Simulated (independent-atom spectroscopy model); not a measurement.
# X-ray reflectivity of W / VO₂ / Si

Calculated: specular X-ray reflectivity by Parratt recursion with Névot-Croce roughness and Henke factors; no beam divergence or background; θ is the grazing angle of incidence, not 2θ. Photon energy 6930.3 eV; layers from the top.

| layer | density (g/cm³) | thickness (nm) | roughness of its top (nm) |
| --- | --- | --- | --- |
| W | 18.22 | 32.5 | 0.81 |
| VO₂ | 4.1 | 38.5 | 0.28 |
| Si | 2.33 | substrate | 0.42 |

(θ (°), log₁₀ R): (0.070, -0.01), (0.090, -0.01), (0.110, -0.02), (0.130, -0.02), (0.150, -0.02), (0.170, -0.03), (0.190, -0.03), (0.210, -0.04), (0.230, -0.04), (0.250, -0.04), (0.270, -0.05), (0.290, -0.05), (0.310, -0.06), (0.330, -0.06), (0.350, -0.07), (0.370, -0.07), (0.390, -0.08), (0.410, -0.09), (0.430, -0.09), (0.450, -0.10), (0.470, -0.11), (0.490, -0.12), (0.510, -0.14), (0.530, -0.15), (0.550, -0.18), (0.570, -0.21), (0.590, -0.25), (0.610, -0.32), (0.630, -0.45), (0.650, -0.59), (0.670, -0.72), (0.690, -0.91), (0.710, -1.04), (0.730, -1.03), (0.750, -1.13), (0.770, -1.38), (0.790, -1.53), (0.810, -1.45), (0.830, -1.40), (0.850, -1.49), (0.870, -1.80), (0.890, -2.06), (0.910, -1.90), (0.930, -1.76), (0.950, -1.74), (0.970, -1.89), (0.990, -2.30), (1.010, -2.60), (1.030, -2.28), (1.050, -2.09), (1.070, -2.05), (1.090, -2.15), (1.110, -2.51), (1.130, -3.17), (1.150, -2.84), (1.170, -2.50), (1.190, -2.36), (1.210, -2.35), (1.230, -2.54), (1.250, -3.09)

The reflectivity stays below one half from 0.61° on. Away from its ends the grid shows 4 minima deeper than 0.02 in log₁₀ R, and log₁₀ R is -3.1 at 1.25°. Above the critical angle this step would barely resolve the fastest fringes.
